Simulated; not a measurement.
CoPt (L1₀ or tetragonal B2, space group No. 123) at seven volumes, PBEsol in a plane-wave PAW code, shape and atoms relaxed at each. One row is withheld.

| V (Å³/atom) | P (GPa) |
|---|---|
| 11.777 | ? |
| 12.166 | 18.28 |
| 12.554 | 8.35 |
| 12.942 | 0.01 |
| 13.330 | -6.93 |
| 13.719 | -12.61 |
| 14.107 | -17.29 |

Question: Fit the shown pressures and predict the withheld one.

Answer: P = (3/2)B₀(x^(7/2) − x^(5/2))[1 + (3/4)(B′ − 4)(x − 1)] with x = (V₀/V)^(2/3). Least squares on the six rows gives V₀ = 12.942 Å³/atom, B₀ = 252 GPa, B′ = 5.25. At V = 11.777, x = 1.0649 and P = 30.46 GPa. The run itself gave 30.10 GPa.

Space group P4/mmm (L1₀ or tetragonal B2). Symmetry was held in the PBEsol relaxation. The final state is ferromagnetic, chosen from 5 collinear starts compared on coarse meshes (ties went to the first, and starts can fall back to one state), not a proven ground state. Textbook magnetic order: ferromagnetic. Spin–orbit coupling is left out wherever it is not named.

Potentials: the earlier of the program's two PAW sets. The files were generated under PBE; for other functionals the program regenerates the frozen cores, and for LDA and PBEsol the local potential too.
